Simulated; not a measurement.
Rh₂O₃, in the lowest of the structures calculated here: R-3c, hexagonal axes (No. 167), hR10, corundum type; a = b = 5.109 Å, c = 13.822 Å, α = β = 90.00°, γ = 120.00°; Rh 12c (0.000, 0.000, 0.151); O 18e (0.300, 0.300, 0.250). Level of theory: PBEsol (plane waves to 420 eV, PAW, scalar-relativistic). Element references, the lowest calculated here: Rh (Fm-3m), O (C2/m, ferromagnetic, forced by one molecule a cell; α-O2 is antiferromagnetic); gases are represented by their molecular solids.

Question: What is the computed formation energy of this R-3c form of Rh2O3 from the elements (PBEsol)?

Answer: -0.74 eV/atom.

Static energies, no anion corrections, no zero-point energy. Values are rounded to 0.01 eV/atom. The compounds carry no spin polarisation.
